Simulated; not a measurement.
Given:

Eu:
```xyz
1
Lattice="-2.2128 2.2128 2.2128 2.2128 -2.2128 2.2128 2.2128 2.2128 -2.2128" Properties=species:S:1:pos:R:3 pbc="T T T"
Eu     0.0000     0.0000     0.0000
```
Starting moments (μB, in the order of the atoms Eu): 7.8.

This is the r²SCAN+D4-relaxed structure.

**Question.** All from DFT-r²SCAN+D4 with PAW potentials, unless another level is named. Predict the Debye temperature from the elastic constants.

**Answer.** 102 K.

**Question.** Next, the elastic constants (relaxed ions, GPa)?

**Answer.** C11 = 17.7, C12 = 12.9, C44 = 13.0.

Space group Im-3m (bcc (W type)). Symmetry was held in the r²SCAN+D4 relaxation. The final state is ferromagnetic, chosen from 3 collinear starts compared on coarse meshes (ties went to the first, and starts can fall back to one state), not a proven ground state. Textbook magnetic order: helical. Caveat: open 4f shells can settle in a state that is not the lowest. Other orbital occupations within this spin state were not tried. No Hubbard U is applied. The pairwise dispersion correction was not fitted to metals. As this level gives no gap, shear constants depend on the k-mesh and smearing (Fermi–Dirac, 0.1 eV here). Scalar-relativistic: spin–orbit coupling is off unless named, which matters more the heavier the elements.

Potentials: the later of the program's two PAW sets.
